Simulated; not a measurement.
# Perturbing SrCdSiS4

Base: a COD entry, ions relaxed with PBE at fixed cell.

Space group Ama2 (No. 40); a = 10.2821, b = 10.1551, c = 6.3699 Å.

```
site  Wyckoff  site symmetry       x       y       z
  Sr       4a            ..2  0.0000  0.0000  0.0018
  Cd       4b            m..  0.7500  0.8326  0.4414
  Si       4b            m..  0.7500  0.2177  0.4889
  S7       8c              1  0.4181  0.7755  0.6888
 S11       4b            m..  0.7500  0.8997  0.8133
 S13       4b            m..  0.7500  0.0664  0.2592
```

One atom of each set is listed; the run and its k-mesh use a cell of 14 atoms with edges of 10.28, 5.99, 5.99 Å.

The numbers come from a DFT calculation (PBE, plane waves and PAW, scalar-relativistic, 420 eV cutoff, Γ-centred 3×5×5 k-points, Fermi–Dirac smearing 0.02 eV).

(1) Variant: atom 6 (Si) replaced by Ti, ions relaxed, the cell held. What happens to the gradients (10²¹ V/m²)?

Answers

(1) 

| site | atoms alike | V_zz base | η base | V_zz variant | η variant |
| --- | --- | --- | --- | --- | --- |
| Sr | 2 | -3.72 | 0.74 | -3.55 | 0.78 |
| Cd3 | 1 | -10.42 | 0.07 | -10.42 | 0.10 |
| Cd4 | 1 | -10.42 | 0.07 | -12.21 | 0.54 |
| Si5 | 1 | -0.87 | 0.93 | -0.92 | 0.84 |
| Si6 | 1 | -0.87 | 0.93 | Ti 2.03 | 0.51 |
| S7 | 2 | 9.33 | 0.78 | 5.41 | 0.11 |
| S8 | 2 | 9.33 | 0.78 | 9.39 | 0.76 |
| S11 | 1 | 9.72 | 0.96 | 9.86 | 0.96 |
| S12 | 1 | 9.72 | 0.96 | 6.03 | 0.22 |
| S13 | 1 | 10.06 | 0.57 | 10.10 | 0.55 |
| S14 | 1 | 10.06 | 0.57 | 3.78 | 0.03 |

The largest change of V_zz along a kept axis among the elements kept is on Cd4, from -10.42 to -12.21. The whole tensor moves most on S7, by 12.20 along its most changed direction. In per cent, |V_zz| changes by -4 on Sr, 0 to +17 on Cd, +7 on Si, 0 to +1 on S (all sites that start above 0.5, bar those whose gradient vanishes or changes sign or whose main axis turns by over 40°). Where |V_zz| stays above 0.1 and the axes keep their order, η moves most on Cd4, from 0.07 to 0.54. On S14, S12, S7 the largest principal value lies along another axis in the second run, so the two V_zz can't be compared directly. The number of symmetry-distinct sites goes from 6 to 11.

The Ti atoms stand 5.99 Å apart, so this is an ordered compound, not a dilute alloy. The relaxation keeps the symmetry of the start, which can hold atoms on axes and η at zero.

Without spin–orbit coupling (the program notes it for Cd and Sr) the gradients can shift by some per cent, and by up to a factor of two, as the program warns.

Of two timed runs behind this (inputs of 14 atoms), the shorter took 2.6 min of wall time and the longer 7.2 min, on one thread of Arm Neoverse V2. Launch command: `dft run input.yaml --threads 1 --pin off --max-ram 3072MiB --backend cpu --events-out ev --progress --plain --runs-dir out`. The hosts were shared, and the program was a development build.
